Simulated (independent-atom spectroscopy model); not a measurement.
# Electron backscattering and penetration of SrTiO₃

Material: SrTiO₃, density 5.12 g/cm³ (nominal value). Simulated by single-scattering Monte Carlo in a thick homogeneous target (6000 tracks per energy, so values carry statistical noise): Dirac partial-wave elastic cross sections of free atoms and continuous slowing down by the Joy-Luo formula, without straggling or secondary electrons. Tracks are followed down to 3 % of the beam energy or 100 eV, whichever is larger.

Input settings:

```yaml
task: "sem"
elements: ["Sr", "Ti", "O"]
counts: [1, 1, 3]
density: 5.12   # g/cm^3
beam_energy: [7, 10, 15]   # keV
tilt: 60   # deg
```

Beam tilt 60° from the normal.

| beam (keV) | backscatter coefficient | mean exit energy / beam energy | depth holding 99 % of tracks (nm) | median deposition depth (nm) | radius holding 90 % of exits (nm) |
| --- | --- | --- | --- | --- | --- |
| 7 | 0.46 | 0.74 | 270 | 71 | 180 |
| 10 | 0.47 | 0.75 | 490 | 130 | 330 |
| 15 | 0.47 | 0.76 | 970 | 260 | 630 |

Run: 1.0 s of CPU time on 1 thread of Intel(R) Xeon(R) Processor @ 2.60GHz (shared host), peak memory 0.87 GiB.
